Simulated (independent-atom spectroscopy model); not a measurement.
## Angle-resolved photoemission from 2.4 nm AlAs on Si

Model calculation of the angle-resolved photoelectron peak ratio of a uniform film on a substrate, with effective attenuation lengths from TPP-2M inelastic mean free paths (nominal band gaps) corrected for elastic scattering by the single-scattering albedo, Dirac-Hartree-Slater cross sections, magic-angle geometry in the dipole approximation. Angles are from the surface normal. Film AlAs (3.61 g/cm³) on Si (2.33 g/cm³), photon energy 9251.7 eV, peaks As 2s (film) and Si 1s (substrate).

Attenuation lengths: 12.0 nm for the film peak in the film, 11.6 nm for the substrate peak in the film and 12.1 nm in the substrate.

The ratio is R = R∞·[1 − exp(−d/(L_f cos θ))]/exp(−d/(L_s cos θ)), with L_f and L_s the first two lengths and R∞ = 0.6138 the ratio of the bulk signals, which holds the third.

```csv
emission angle (°),film/substrate ratio
0,0.137
10,0.139
20,0.147
30,0.161
40,0.185
45,0.203
50,0.227
55,0.260
```
